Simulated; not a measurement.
The slice is one period of a {110} plane through atoms; its size isn't given.

These are PBEsol (plane waves to 420 eV, PAW, scalar-relativistic) values and carry that method's errors. Near the nuclei the fields are pseudised (PAW); where an atom keeps semicore shells as valence, they peak there.

```
|99863100000000013689|
|88752000000000002578|
|66531000000000001356|
|43210000000000000123|
|11100000000000000011|
|11100000000000000011|
|11111000000000001111|
|22211100000000011122|
|32221110000000111222|
|33332110000000112333|
|44433211000001123344|
|55443221000001223445|
|66543221100011223456|
|66543321100011233456|
|66543221100011223456|
|55443221000001223445|
|44433211000001123344|
|33332110000000112333|
|32221110000000111222|
|22211100000000011122|
|11111000000000001111|
|11100000000000000011|
|11100000000000000011|
|43210000000000000123|
|66531000000000001356|
|88752000000000002578|
|99863100000000013689|
|99874100000000014789|
```
Scale: ten equal steps from -1.27 (start of '0') to 0.98 (end of '9'), in the order '0123456789'. Values: log₁₀ of the valence density in e/Å³. The map has 20 points along u (one character each, u = 0 at the left) and 28 along v (v = 0 in the bottom row). The scale is logarithmic, as a density can span decades between atoms and voids.

```
|xxx710000111000027xx|
|xx84000001110000048x|
|77410000011100000147|
|11000000001000000001|
|00000000000000000000|
|00000000000000000000|
|33332211000001122333|
|88876421100011246788|
|99998642110112468999|
|99999863211123689999|
|99999975211125799999|
|xx99998531113589999x|
|xxx999963111368999xx|
|xxx999963111369999xx|
|xxx999863111369999xx|
|xx99998531113589999x|
|99999975211125799999|
|99999863211123689999|
|99998642110112468999|
|88876421100011246788|
|33332211000001122333|
|00000000000000000000|
|00000000000000000000|
|11000000001000000001|
|77410000011100000147|
|xx84000001110000048x|
|xxx720000111000017xx|
|xxx820000111000028xx|
```
Scale: ten equal steps from 0.01 (start of '0') to 1.00 (end of '9'), in the order '0123456789'. Values: electron localisation function (ELF). The map has 20 points along u (one character each, u = 0 at the left) and 28 along v (v = 0 in the bottom row). Points within 0.4 Å of a nucleus are blanked (x), as the pseudised field means little there.

Q: Which relaxed crystal do these maps come from?
A. LiH (rock salt)
B. NaH (rock salt)
C. hypothetical BeTe (rock salt)
D. ZrC (rock salt)

A: A, LiH (rock salt). Atoms on the slice: Li at (0.00, 0.00); H at (0.00, 0.50)

All were relaxed with their symmetry unable to fall. BeTe was placed on the rocksalt prototype; in this space group it isn't among the measured cells at hand, so it is a hypothetical phase, unless it forms under other conditions; the measured ambient cells at hand have space group No. 216. Spin-orbit coupling is left out. ZrC is run without spin polarisation.
